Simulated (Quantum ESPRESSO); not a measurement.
## Band energies of WS2/MoS2 heterobilayer

```xyz
6
Lattice="3.1546 0.0000 0.0000 -1.5773 2.7320 0.0000 0.0000 0.0000 28.2000" Properties=species:S:1:pos:R:3 pbc="T T T"
S      0.0000     1.8213    -4.6050
S      0.0000     1.8213    -1.4527
S      1.5773     0.9107     1.4728
S      1.5773     0.9107     4.6050
Mo     0.0000     1.8213     3.0380
W      1.5773     0.9107    -3.0280
```

PBE (pw.x of Quantum ESPRESSO, ONCV potentials, no spin-orbit coupling); path ΓMKΓ; energies in eV from the valence-band maximum.

```
k (1/Å)  point  band 22  band 23  band 24  band 25  band 26  band 27  band 28  band 29
-------  -----  -------  -------  -------  -------  -------  -------  -------  -------
0.00         Γ    -1.93    -1.93    -1.91    -0.77     0.00     2.26     2.26     2.47
0.19              -2.12    -1.88    -1.53    -0.79    -0.16     2.13     2.24     2.35
0.38              -2.55    -1.92    -1.49    -0.94    -0.66     1.75     2.01     2.08
0.77              -2.15    -1.94    -1.86    -1.67    -1.50     1.70     1.75     2.26
0.96              -2.39    -1.70    -1.56    -1.54    -1.35     1.73     2.09     2.47
1.15         M    -2.48    -1.62    -1.46    -1.35    -1.22     1.78     2.27     2.60
1.59              -3.49    -2.75    -2.48    -0.79    -0.62     1.48     1.98     2.50
1.81         K    -3.53    -2.75    -2.74    -0.59    -0.36     1.21     1.57     2.28
2.11              -3.54    -2.50    -2.25    -1.02    -0.89     1.58     2.06     2.42
2.26              -3.11    -2.15    -1.98    -1.25    -1.14     1.45     2.02     2.14
2.40              -2.67    -1.86    -1.73    -1.37    -1.25     1.25     1.76     2.03
2.70              -2.65    -1.72    -1.38    -1.02    -0.83     1.57     1.88     1.99
2.85              -2.42    -1.79    -1.41    -0.84    -0.39     1.96     2.01     2.21
3.14         Γ    -1.93    -1.93    -1.91    -0.77     0.00     2.26     2.26     2.47
```

The PBE gap is indirect, 1.21 eV, from Γ to K; the smallest direct gap is 1.57 eV.

Spin-orbit coupling is left out, which matters for elements this heavy: edges can move by tenths of an eV.

Geometry relaxed with PBE+D3(BJ).
